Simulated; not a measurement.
Formation energies at 0 K from plane-wave PAW PBEsol, against the elements in the same set-up, with no fitted corrections:

| phase | ΔH_f (eV/atom) |
|---|---|
| Mn5Ge3, P6_3/mcm (Mn on 6g, Mn on 4d, Ge on 6g) | -0.06 |
| Mn3Ge, Fm-3m (Mn on 8c, Mn on 4b, Ge on 4a) | -0.100 |
| MnGe, P2_13 (Mn on 4a, Ge on 4a) | -0.141 |

Problem. Is MnGe, P2_13 (Mn on 4a, Ge on 4a) stable against these phases and the elements?

Solution. The lowest competing mixture is 0.67 Mn3Ge + 0.33 Ge (fractions of atoms) at -0.067 eV/atom, so it lies 74 meV/atom below it and is stable within this set. The full set behind this holds at least three quarters of the ordered compounds of these elements in the selection from the Crystallography Open Database that was checked; others could change the result.

Spin orders computed, not proven ground states: MnGe, P2_13 (Mn on 4a, Ge on 4a) ferromagnetic; Mn5Ge3, P6_3/mcm (Mn on 6g, Mn on 4d, Ge on 6g) ferromagnetic; Mn3Ge, Fm-3m (Mn on 8c, Mn on 4b, Ge on 4a) ferrimagnetic. Standing as an ambient phase not checked: MnGe, P2_13 (Mn on 4a, Ge on 4a); Mn5Ge3, P6_3/mcm (Mn on 6g, Mn on 4d, Ge on 6g); Mn3Ge, Fm-3m (Mn on 8c, Mn on 4b, Ge on 4a). All cells were relaxed under the symmetry of their starts (and spin orders); stability against distortions was not tested throughout. Scalar-relativistic: spin–orbit coupling is off unless named, which matters more the heavier the elements.

Potentials: the later of the program's two PAW sets.

Formation energies count from the lowest solids of the elements computed at the same level, not from gases.
